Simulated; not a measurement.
All-electron single point on Rb2Fe

System: Rb2Fe in a generated model structure, strained or displaced out of its symmetry, 3 atoms, 53.02 Å³ an atom.

```
Fe Rb
1.0
     4.80170   -0.06433    0.00787
    -2.45656    4.15496    0.04858
     0.01285    0.09902    8.03687
Fe Rb
1 2
Direct
  0.35469 0.76838 0.70831
  0.63064 0.32358 0.91383
  0.97854 0.00308 0.42080
```

Method: PBE, scalar-relativistic, point nuclei, basis target 0.025 meV an atom; all-electron full-potential LAPW. Sampling: 2×2×1 (shift 0.5, 0.5, 0.0) k-points, Fermi–Dirac smearing of 0.15 eV. No spin polarisation. The k mesh is very coarse, so the numbers hold for this mesh alone. The cell may be magnetic, which this run leaves out. Atoms are numbered as listed.

(1) What forces and stress does this run give?

Answers

(1) 
Forces in eV/Å:
```
Fe1  0.055 -0.436 -0.415
Rb2 -0.047  0.371  0.178
Rb3 -0.008  0.066  0.237
```

Stress tensor (GPa, compression positive), pressure 0.32 GPa:
```
 0.10  0.53 -0.07
 0.53  1.32  0.41
-0.07  0.41 -0.47
```

The PBE single point behind this (3 atoms in its input) took 63 s (wall time) on one thread (processor not recorded). Command: `dft run in.yaml --backend cpu --pin off --plain --threads 1 --events-out e.ndjson --runs-dir o`. The host was shared, and the program was a development build.
